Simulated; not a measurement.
In PBE in a plane-wave PAW code, CuCl in the CsCl type structure (Pm-3m) relaxes to a = 3.201 Å. Cu has 8 nearest neighbours from 2.77 Å (cubic); Cl has 8 nearest neighbours from 2.77 Å (cubic). Its formation energy from the elements is 0.057 eV/atom, with no fitted shifts.

Electronic character: no gap, with almost no states at the Fermi level (zero-gap or semimetallic). The magnetic state found is non-magnetic (starting moments vanished).

The bulk modulus is 58.4 GPa.

The start of the workflow was typed in or built on a structure type; neither database checked (COD, Materials Project) lists it. It is not the phase usual at ambient conditions (space group No. 216). The PBE relaxation kept the symmetry of its start; whether a distortion lowers the energy is not shown. The workflow began spin-polarised and lost its moments. The compound may be a true metal, but semilocal functionals without U, or a wrong spin order, can also close a gap. The references are the lowest solids computed at this level, not always the standard phases (solids in place of the gases).

Potentials: the later of the program's two PAW sets.
